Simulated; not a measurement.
A starting guess for W:

```yaml
crystal:
  lattice:
    - [-1.57750, 1.57750, 1.57750]
    - [1.57750, -1.57750, 1.57750]
    - [1.57750, 1.57750, -1.57750]
  atoms:
    - { symbol: W, position: [0.00000, 0.00000, 0.00000] }
```

### Question
What pressure does r²SCAN+D4 (plane waves, PAW) find here?

### Answer
2.5 GPa.

### Question
Cell and atoms are relaxed under the start's symmetry. What changes?

### Answer
The volume grows by 0.7 % and the energy changes by -1 meV/atom; space group Im-3m. Structure at the end of this first relaxation, on a 15×15×15 k-mesh:
```yaml
crystal:
  lattice:
    - [-1.58137, 1.58137, 1.58137]
    - [1.58137, -1.58137, 1.58137]
    - [1.58137, 1.58137, -1.58137]
  atoms:
    - { symbol: W, position: [0.00000, 0.00000, 0.00000] }
```

The cell was relaxed with r²SCAN+D4 under the symmetry of its start. No spin polarisation was allowed. The pairwise dispersion correction was not fitted to metals. Scalar-relativistic: spin–orbit coupling is off unless named, which matters more the heavier the elements.

Potentials: the later of the program's two PAW sets.
